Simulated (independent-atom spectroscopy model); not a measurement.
Model calculation of the refractive index n = 1 − δ + i β from Henke atomic scattering factors, independent atoms; the tables cover 30 eV to 30 keV.

The intended calculation: EuAg₅, density 9.038 g/cm³, photon energy 22162.9 eV.

Task: This was typed. What does the program do?

```yaml
formula: EuAg5
density: 9.038   # g/cm3
photon_energy: 22.1629   # eV
```

Result: It refuses the input: photon energy outside the tables. The energy was typed in keV where eV is read. The sound input gives δ = 3.200e-06 and β = 6.728e-08.
